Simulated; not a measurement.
The relaxed structure here is a generated cell of Mo: the first start was made by placing the elements on the sites of a structure type, and the end was not matched to a known phase here, so it may be hypothetical. Known forms of Mo include space group No. 229.

One stationary structure of Mo. Method: PBE (plane waves to 420 eV, PAW, scalar-relativistic).

```
CELL_PARAMETERS angstrom
      0.00000     2.71106     4.46895
      1.32615     0.00000     4.46895
      1.32615     2.71106     0.00000
ATOMIC_POSITIONS crystal
  Mo 0.25000 0.25000 0.25000
  Mo 0.00000 0.00000 0.00000
```

Determine the symmetry and give the standard cell with its independent sites.

Space group Fddd, origin choice 1 (No. 70); a = 2.6523 Å, b = 5.4221 Å, c = 8.9379 Å, α = 90.00°, β = 90.00°, γ = 90.00°

```json
[
 {"atom": "Mo", "site": "8a", "symmetry": "222", "x": "0.0000", "y": "0.0000", "z": "0.0000"}
]
```

This is the AFLOW prototype A_oF8_70_a.

Give the shortest distances between elements (the closest pairs, up to four, under 3.6 Å).

Mo–Mo 2.65 Å.

The volume per atom is 16.07 Å³, the band gap is no gap (metallic) and the density of states at the Fermi level is about 0.74 states/eV/atom (0.05 eV Fermi–Dirac broadening, 20×20×20 k-mesh).

No spin polarisation in the result.

The run could not lose the symmetry of its start: the end is stationary, and may be a saddle point rather than a minimum.

All atoms sit on sites fixed by symmetry, so only the cell could relax.
